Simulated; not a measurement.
A starting guess for TaAg:

```yaml
crystal:
  lattice:
    - [2.88634, 0.00000, 0.00000]
    - [0.00000, 2.88634, 0.00000]
    - [0.00000, 0.00000, 4.00026]
  atoms:
    - { symbol: Ag, position: [0.00000, 0.00000, 0.00000] }
    - { symbol: Ta, position: [0.50000, 0.50000, 0.50000] }
```

Question: What pressure does DFT-r²SCAN with PAW potentials find here?

Answer: 7.2 GPa.

Question: Cell and atoms are relaxed under the start's symmetry. What changes?

Answer: The volume grows by 3.9 % and the energy changes by -53 meV/atom; space group P4/mmm. Structure at the end of this first relaxation, on a coarse k-mesh:
```yaml
crystal:
  lattice:
    - [2.82473, 0.00000, 0.00000]
    - [0.00000, 2.82473, 0.00000]
    - [0.00000, 0.00000, 4.33753]
  atoms:
    - { symbol: Ag, position: [0.00000, 0.00000, 0.00000] }
    - { symbol: Ta, position: [0.50000, 0.50000, 0.50000] }
```

The start of the workflow was typed in or built on a structure type; neither database checked (COD, Materials Project) lists it. Whether it is the stable phase at ambient conditions was not checked. The cell was relaxed with r²SCAN under the symmetry of its start; whether a distortion lowers the energy is not shown. The run is not spin-polarised. Its formation energy is positive at this level, so the cell may be metastable or incomplete. Spin–orbit coupling is left out wherever it is not named.

Potentials: the earlier of the program's two PAW sets. The files were generated under PBE; for other functionals the program regenerates the frozen cores, and for LDA and PBEsol the local potential too.
